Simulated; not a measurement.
The cell whose phonons are given is a generated cell of Pb: the first start was made by placing the elements on the sites of a structure type, and the end was not matched to a known phase here, so it may be hypothetical. Known forms of Pb include space group No. 225.

Phonons of a relaxed structure of Pb by density-functional perturbation theory (low response-accuracy setting, no LO–TO term) at Γ and zone-boundary points with q components 0 or ½ of the primitive reciprocal vectors. Computed with r2SCAN (plane waves to 500 eV, PAW, scalar-relativistic). Γ-centred k-mesh 14×14×14, Fermi–Dirac smearing 0.05 eV. The values are rounded to 5 cm⁻¹; in metals and narrow-gap cells they move by 10 % and more with mesh and smearing.

```
CELL_PARAMETERS angstrom
      2.30250     1.32935     1.80629
     -2.30250     1.32935     1.80629
      0.00000    -2.65870     1.80629
ATOMIC_POSITIONS crystal
  Pb 0.50000 0.50000 0.50000
```

Space group R-3m (No. 166).

Task: Are there soft modes? Where, and how strong?

Result: Weak imaginary modes at L (½, 0, 0) (20i cm⁻¹), F (½, ½, 0) (25i cm⁻¹); so soft a mode may come from the coarse k-mesh, and no lower structure confirms it here.

Task: Give the phonon wavenumbers.

Result: 
```json
[
 {"q": "Γ", "wavenumbers (cm⁻¹; i marks imaginary)": "0 (×3)"},
 {"q": "L (½, 0, 0)", "wavenumbers (cm⁻¹; i marks imaginary)": "20i (×2), 90"},
 {"q": "F (½, ½, 0)", "wavenumbers (cm⁻¹; i marks imaginary)": "25i, 90 (×2)"},
 {"q": "T (½, ½, ½)", "wavenumbers (cm⁻¹; i marks imaginary)": "85, 90 (×2)"}
]
```

No spin polarisation in the result.
